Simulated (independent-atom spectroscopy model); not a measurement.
Computed as the mass-weighted sum of elemental attenuation coefficients from the Elam tables.

Problem. What fraction of a narrow beam of 64.4 keV photons passes 0.12 mm of PaFe₃ (density 11.169 g/cm³)?

Solution. The formula mass is 398.6 g/mol (xraylib weights).

```tsv
element	atoms	mass fraction	μ/ρ (cm²/g)	product
Pa	1	0.5796	5.783	3.352
Fe	3	0.4204	1.005	0.4224
```

The sum is μ/ρ = 3.774 cm²/g, so μ = 42.15 cm⁻¹ and the transmission is exp(−μt) = 0.603.
